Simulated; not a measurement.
ZnSiP2:
```cif
data_P8Si4Zn4
_chemical_formula_sum 'Zn4 Si4 P8'
_space_group_name_H-M_alt 'I-42d'
_space_group_IT_number 122
_space_group_name_Hall 'I -4 2bw'
_cell_length_a 5.35308
_cell_length_b 5.35308
_cell_length_c 10.44568
_cell_angle_alpha 90.000
_cell_angle_beta 90.000
_cell_angle_gamma 90.000
loop_
_atom_site_label
_atom_site_type_symbol
_atom_site_symmetry_multiplicity
_atom_site_Wyckoff_symbol
_atom_site_fract_x
_atom_site_fract_y
_atom_site_fract_z
_atom_site_occupancy
Zn1 Zn 4 a 0.00000 0.00000 0.00000 1
Si1 Si 4 b 0.00000 0.00000 0.50000 1
P1 P 8 d 0.25000 0.23546 0.37500 1
```
(The calculation used a cell of 8 atoms; values per cell refer to that cell.)

Relaxed at zero pressure with plane-wave PAW PBEsol.

### Question
The volume is raised by 6 % and shape and atoms relax at that volume. What pressure results, and how do the axes share the change?

### Answer
-4.7 GPa; a 2.0 %, b 2.0 %, c 1.9 %; the energy rises by 18 meV/atom.

### Question
The gap sampled on the k-mesh is 1.16 eV before. And after?

### Answer
1.29 eV.

### Question
Give the new structure.

### Answer

Space group I-42d (No. 122); a = b = 5.460 Å, c = 10.642 Å, α = β = γ = 90.00°

```csv
atom,site,symmetry,x,y,z
Zn,4a,-4..,0.0000,0.0000,0.0000
Si,4b,-4..,0.0000,0.0000,0.5000
P,8d,.2.,0.2500,0.2336,0.3750
```

The phase is kept; no other phase was compared at this pressure.

The cell was relaxed with PBEsol under the symmetry of its start.

Potentials: the later of the program's two PAW sets.
